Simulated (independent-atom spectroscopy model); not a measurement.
# X-ray reflectivity of In / SiO₂

Simulated: specular X-ray reflectivity by Parratt recursion with Névot-Croce roughness and Henke factors; no beam divergence or background; θ is the grazing angle of incidence, not 2θ. Photon energy 17479.3 eV; layers from the top.

```
layer  density (g/cm³)  thickness (nm)  roughness of its top (nm)
   In             6.69            3.34                       0.27
 SiO₂              2.2       substrate                       0.81
```

```
θ (°)  log₁₀ R
  0.1    -0.13
 0.15    -0.84
  0.2    -1.22
 0.25    -1.55
  0.3    -1.86
 0.35    -2.18
  0.4    -2.52
 0.45    -2.87
  0.5    -3.23
 0.55    -3.56
  0.6    -3.81
 0.65    -3.94
  0.7    -4.01
 0.75    -4.08
  0.8    -4.16
 0.85    -4.27
  0.9    -4.39
 0.95    -4.53
    1    -4.67
 1.05    -4.80
  1.1    -4.93
 1.15    -5.04
  1.2    -5.15
 1.25    -5.26
  1.3    -5.36
 1.35    -5.47
  1.4    -5.57
 1.45    -5.68
  1.5    -5.78
 1.55    -5.88
  1.6    -5.99
 1.65    -6.09
  1.7    -6.19
 1.75    -6.30
  1.8    -6.40
 1.85    -6.50
  1.9    -6.60
 1.95    -6.71
    2    -6.81
 2.05    -6.92
  2.1    -7.02
 2.15    -7.13
  2.2    -7.23
 2.25    -7.34
  2.3    -7.45
 2.35    -7.55
  2.4    -7.66
 2.45    -7.77
  2.5    -7.88
 2.55    -7.99
```

The reflectivity stays below one half from 0.15° on. Away from its ends the grid shows no minima deeper than 0.02 in log₁₀ R, and log₁₀ R is -8.0 at 2.55°.
